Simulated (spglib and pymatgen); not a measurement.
Space group R3m, hexagonal axes (No. 160); a = 3.5297 Å, b = 3.5297 Å, c = 20.3490 Å, α = 90.00°, β = 90.00°, γ = 120.00°

| atom | site | symmetry | x | y | z |
|---|---|---|---|---|---|
| Cr | 3a | 3m | 0.0000 | 0.0000 | 0.9994 |
| Ag | 3a | 3m | 0.0000 | 0.0000 | 0.8457 |
| S | 3a | 3m | 0.0000 | 0.0000 | 0.2662 |
| S | 3a | 3m | 0.0000 | 0.0000 | 0.7273 |

### Question
Which reflections appear in the electron diffraction pattern down [100]?

### Answer
one of each Friedel pair, out to 0.70 1/Å (kinematic intensities, thin crystal, no double diffraction; above 0.5 % of the strongest):

```csv
hkl,g (1/Å),d (Å),I (%)
003,0.147,6.783,5.7
006,0.295,3.391,25
0 1 -1,0.331,3.023,53
012,0.342,2.928,39
0 1 -4,0.382,2.620,27
015,0.409,2.444,24
009,0.442,2.261,27
0 1 -7,0.475,2.107,100
018,0.511,1.955,46
0 0 12,0.590,1.696,28
0 1 -10,0.590,1.694,6.7
0 1 11,0.632,1.583,21
021,0.656,1.524,19
0 2 -2,0.662,1.511,12
024,0.683,1.464,7.5
0 2 -5,0.699,1.431,10
```

Coordinates from mp-4182 of the Materials Project (computed, not measured). By spglib and pymatgen, symprec 0.01 Å.
